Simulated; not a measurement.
Phonons of a relaxed structure of Cr by density-functional perturbation theory (low response-accuracy setting, no LO–TO term) at Γ and zone-boundary points with q components 0 or ½ of the primitive reciprocal vectors. Calculation: PBE (plane waves to 420 eV, PAW, scalar-relativistic). Γ-centred k-mesh 24×24×24, Fermi–Dirac smearing 0.05 eV. The values are rounded to 5 cm⁻¹; in metals and narrow-gap cells they move by 10 % and more with mesh and smearing.

```xyz
1
Lattice="-1.4239 1.4239 1.4239 1.4239 -1.4239 1.4239 1.4239 1.4239 -1.4239" Properties=species:S:1:pos:R:3 pbc="T T T"
Cr     0.0000     0.0000     0.0000
```

Space group Im-3m (No. 229), bcc (W type).

```
q            wavenumbers (cm⁻¹; i marks imaginary)
-----------  -------------------------------------
Γ                                           0 (×3)
N (½, 0, 0)                          185, 270, 340
H (½, ½, ½)                               240 (×3)
```

Q: What do these wavenumbers say about the structure?

A: No instability shows at these points (nothing beyond 15i cm⁻¹, the threshold used here). Other wavevectors were not sampled, so this does not prove stability.

No spin polarisation in the result. A magnetic state may lie lower.
